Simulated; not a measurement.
MgO (space group P6_3/mmc)

```
MgO
1.0
    3.45106     0.00000     0.00000
   -1.72553     2.98870     0.00000
    0.00000     0.00000     4.13763
Mg O
2 2
Cartesian
  1.72553   0.99623   3.10322
  0.00000   1.99247   1.03441
  1.72553   0.99623   1.03441
  0.00000   1.99247   3.10322
```

The slice is a (1 -1 0 0) plane (indices of the conventional cell) through the point (0.667, 0.333, 0.750) (fractional), spanned by u = [110] and v = [001] in vectors of this cell: u (3.45 Å) and v (4.14 Å, at 90° to u). It covers one period; positions are fractions (u, v).

The numbers are results of LDA (plane waves to 420 eV, PAW, scalar-relativistic), not measurements. k mesh 11×11×8. Near the nuclei the fields are pseudised (PAW); where an atom keeps semicore shells as valence, they peak there. MgO was relaxed with its symmetry unable to fall. This structure of MgO comes from the Materials Project and wasn't matched to a measured cell, so whether it has been observed is unchecked; the measured ambient cells at hand have space group No. 225.

Problem. What is the valence density on the shortest Mg–O line in this plane (2.07 Å), at its minimum between the atoms?

Solution. 0.29 e/Å³.

Problem. What is the ELF at the density minimum of the shortest Mg–O line in this plane (2.07 Å)?

Solution. 0.07.

Problem. Sketch the valence electron density on this plane as a map.

Solution. 
```
|999764211122222222111246799|
|998753211122222222111235789|
|877642111111222211111124677|
|665431111111111111111113456|
|443211100111111111100111234|
|222111000000111100000011122|
|222111100000000000000111122|
|222221110000000000001112222|
|333222110000000000001122233|
|443332211000000000011223334|
|554433221100000000112233445|
|665543321100000000112334556|
|666554322110000001122345566|
|777654332110000001123345677|
|777665432110000001123456677|
|777665432110000001123456677|
|777665432110000001123456677|
|777654332110000001123345677|
|666554322110000001122345566|
|665543321100000000112334556|
|554433221100000000112233445|
|443332211000000000011223334|
|333222110000000000001122233|
|222221110000000000001112222|
|222111100000000000000111122|
|222111000000111100000011122|
|443211100111111111100111234|
|665431111111111111111113456|
|877642111111222211111124677|
|998753211122222222111235789|
|999764211122222222111246799|
|999864211122222222111246899|
```
Scale: ten equal steps from -1.17 (start of '0') to 1.50 (end of '9'), in the order '0123456789'. Values: log₁₀ of the valence density in e/Å³. The map has 27 points along u (one character each, u = 0 at the left) and 32 along v (v = 0 in the bottom row). The scale is logarithmic, as a density can span decades between atoms and voids.
